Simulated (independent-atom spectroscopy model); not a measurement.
# Angle-resolved photoemission from 0.41 nm MgF₂ on Al₂O₃

Calculated: angle-resolved photoelectron peak ratio of a uniform film on a substrate, with effective attenuation lengths from TPP-2M inelastic mean free paths (nominal band gaps) corrected for elastic scattering by the single-scattering albedo, Dirac-Hartree-Slater cross sections, magic-angle geometry in the dipole approximation. Angles are from the surface normal. Film MgF₂ (2.93 g/cm³) on Al₂O₃ (3.95 g/cm³), photon energy 1486.7 eV, peaks Mg 1s (film) and O 1s (substrate).

Attenuation lengths: 0.692 nm for the film peak in the film, 2.52 nm for the substrate peak in the film and 2.06 nm in the substrate.

The ratio is R = R∞·[1 − exp(−d/(L_f cos θ))]/exp(−d/(L_s cos θ)), with L_f and L_s the first two lengths and R∞ = 0.5351 the ratio of the bulk signals, which holds the third.

```csv
emission angle (°),film/substrate ratio
0,0.282
10,0.285
20,0.298
30,0.320
40,0.356
45,0.382
50,0.415
55,0.458
```
